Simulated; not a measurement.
Input:

Input:
```yaml
crystal:
  lattice:
    - [0.0, 1.9224011291, 1.9224011291]
    - [1.9224011291, 0.0, 1.9224011291]
    - [1.9224011291, 1.9224011291, 0.0]
  atoms:
    - { symbol: Ir, position: [0.0, 0.0, 0.0] }
kpoints:
  mp_grid: { grid: [18, 18, 18] }
  band_path:
    path:
      - [[0.0, 0.0, 0.0], [0.5, 0.0, 0.5], [0.625, 0.25, 0.625]]  # Γ-X-U
      - [[0.375, 0.375, 0.75], [0.0, 0.0, 0.0], [0.5, 0.5, 0.5], [0.5, 0.25, 0.75], [0.5, 0.0, 0.5]]  # K-Γ-L-W-X
    npoints: 18
hamiltonian:
  xc: r2scan
  pseudopotentials: { paw: { folder: ./paw }, kind: paw }
scf:
  n_extra_bands: 8
  convergence: { dr2_threshold: 0.0000000001 }
  occupations: { method: gaussian, width: 0.1 }
checkpoint: { write: metal.run }
output:
  forces: true
  stress: true
  eigenvalues: true
  cutoff_correction: 700 eV
  dos:
    e_range: [-15.0, 12.0]
    de: 0.05
    nscf_kmesh: { grid: [28, 28, 28] }
    projected: { site_lists: { cell: [Ir] } }
```

Output (shortened):

```
Pseudopotential: Ir, paw, valence charge 17
Functional definition: r2SCAN
Crystal: 1 atoms, lattice volume = 14.209 Å³
Basis set: ecut = 500 eV, 339 PW (Γ), exchange–correlation on 80×80×80 points (64 copies of the dense FFT grid, shifted against one another)
Bands: 17, of which v1, the nominal top of the filled ones, is band 9 counted from 1 (8 counted from 0)
Symmetry: 48 space group operations
Space group: Fm-3m (ITA 225), of the structure as read, at distance tolerance 2.4e-5 Å
k-points: 195 of 5832
iter 1 solved again at ethr=8.68e-4 eV; its pass at ethr=3.10e-3 eV (dr2=1.48e-1 eV) is discarded
SCF iter   1: F=—  HF=-11950.029403 eV  |F-HF|=—  |Δ(HF+E_count)|=         —  Δρ=4.20e-2  dr2=1.54e-1  dr2_τ=1.97e-2  ethr=8.68e-4  ⟨swp⟩=1.8  Hψ=22264  notcnv=0
preconditioner: auto → none
SCF iter   2: F=—  HF=-11950.040157 eV  |F-HF|=—  |Δ(HF+E_count)|=   1.08e-2  Δρ=1.77e-2  dr2=8.31e-3  dr2_τ=6.39e-3  ethr=8.68e-4  ⟨swp⟩=2.8  Hψ=6180  notcnv=0
SCF iter   3: F=—  HF=-11950.045860 eV  |F-HF|=—  |Δ(HF+E_count)|=   5.70e-3  Δρ=8.71e-3  dr2=2.34e-3  dr2_τ=3.10e-4  ethr=4.89e-5  ⟨swp⟩=1.1  Hψ=3922  notcnv=0
SCF iter   4: F=—  HF=-11950.047607 eV  |F-HF|=—  |Δ(HF+E_count)|=   1.75e-3  Δρ=3.51e-4  dr2=1.61e-5  dr2_τ=1.95e-6  ethr=1.37e-5  ⟨swp⟩=2.0  Hψ=3935  notcnv=0
SCF iter   5: F=—  HF=-11950.047617 eV  |F-HF|=—  |Δ(HF+E_count)|=   9.31e-6  Δρ=1.12e-4  dr2=9.71e-7  dr2_τ=1.99e-7  ethr=9.49e-8  ⟨swp⟩=2.3  Hψ=4609  notcnv=0
SCF iter   6: F=—  HF=-11950.047619 eV  |F-HF|=—  |Δ(HF+E_count)|=   2.22e-6  Δρ=9.50e-6  dr2=9.51e-9  dr2_τ=6.03e-10  ethr=5.71e-9  ⟨swp⟩=2.5  Hψ=4582  notcnv=0
SCF iter   7: F=—  HF=-11950.047619 eV  |F-HF|=—  |Δ(HF+E_count)|=   5.13e-9  Δρ=1.12e-6  dr2=1.08e-10  dr2_τ=2.07e-11  ethr=5.59e-11  ⟨swp⟩=2.1  Hψ=4396  notcnv=0
SCF iter   8: F=-11950.047619 eV  HF=-11950.047619 eV  |F-HF|=1.82e-12  |Δ(HF+E_count)|=  1.62e-10  Δρ=9.69e-8  dr2=6.77e-13  dr2_τ=2.59e-13  ethr=1.00e-12  ⟨swp⟩=5.8  Hψ=11124  notcnv=0
SCF 1 converged in 8 iterations: F = -11950.047619 eV  dr2 = 6.77e-13
NSCF: frozen V_eff on 110 k-points
NSCF: frozen V_eff on 624 k-points
SCF converged after 8 iterations
Free energy (F): -11950.047619 eV
Harris-Foulkes:  -11950.047619 eV  (|F-HF|=1.82e-12)
Internal energy: -11950.042694 eV  (E = F + TS)
E sigma→0 (E₀):  -11950.045156 eV
Entropy (-TS):   -0.004925 eV (-4.925 meV/atom)
Estimated correction to a cutoff of 700 eV: -0.001781 eV
Fermi energy:    25.460846 eV
--- Per-component energies (eV) ---
  E_band       = -103.140464
  E_kinetic    = 540.359795
  E_local      = -1105.398685  (includes V_loc(G=0)·N_el)
  E_nonlocal   = 191.554503
  E_hartree    = 414.190963
  E_xc         = -217.038733
  E_vxc        = -281.599724  (∫ρ·V_xc dr)
  E_paw        = -9292.135802  (= ΣΔE_a)
  E_vpaw       = -293.982308  (= ΣTr[D̂ρ^β])
  E_aug_tail   = 0.000246  (compensation charges beyond the density's cutoff)
  E_vtau       = 17.543757  (kinetic-family band-sum trace: ∫τ·v_τ [+ j·A + Jᵃ·Aᵃ] dr)
  E_ewald      = -2481.257939
  E_core_change = -0.317041  (= ΣΔE_core)
  E_smearing   = -0.004925  (= −TS)
  E_closure    = 0.000000  (closes the sum)
  Σ components = -11950.047619   (vs F -11950.047619, Δ=0.00e0)
  [band-id]    e_kinetic+e_local+e_nonlocal+2·e_hartree+e_vxc+e_vpaw+e_augmentation_tail+e_vtau = -103.140490   (vs E_band -103.140464, Δ=-2.61e-5)
--- Forces (eV/Å), atoms counted from 1 ---
  atom   1  Ir     0.00000000     0.00000000     0.00000000
  max |Σ_I F_I| component: 0.0 eV/Å
--- Stress (GPa, compression-positive) ---
        0.000112       0.000000       0.000000
        0.000000       0.000112       0.000000
        0.000000       0.000000       0.000112
  P = ⅓ Tr σ = 0.0001 GPa (0.001 kbar)
--- Band table (eV; the first three rows and the last of 195) ---
  k-point 0: bands = ["-69.5591", "-25.3359", "-25.3359", "-25.3359", "13.9499", "21.4394", "21.4394", "21.4394", "24.1357", "24.1357", "39.6978", "45.4573", "45.4573", "45.4573", "51.5223", "60.4375", "60.4375"]
  k-point 1: bands = ["-69.5569", "-25.3622", "-25.3395", "-25.3395", "14.0940", "21.3616", "21.5014", "21.5014", "24.0954", "24.0954", "39.9453", "44.8138", "45.6938", "45.6938", "52.3148", "58.8027", "59.6540"]
  k-point 2: bands = ["-69.5506", "-25.4376", "-25.3498", "-25.3498", "14.5110", "21.1623", "21.6630", "21.6630", "24.0082", "24.0082", "40.6258", "43.4660", "46.3839", "46.3839", "53.6951", "56.5797", "57.7613"]
  k-point 194: bands = ["-69.4615", "-25.9310", "-25.8476", "-25.6540", "18.8928", "19.8748", "20.9697", "23.6356", "26.9949", "34.0433", "34.1175", "35.4721", "39.2901", "50.8567", "51.6151", "54.2567", "60.1557"]
```

Cost: roughly 22 core-seconds on shared cores.

The r²SCAN relaxation kept the symmetry of its start. The run is not spin-polarised. Scalar-relativistic: spin–orbit coupling is off unless named, which matters more the heavier the elements.

Potentials: the earlier of the program's two PAW sets. The files were generated under PBE; for other functionals the program regenerates the frozen cores, and for LDA and PBEsol the local potential too.

The program is a plane-wave DFT code.
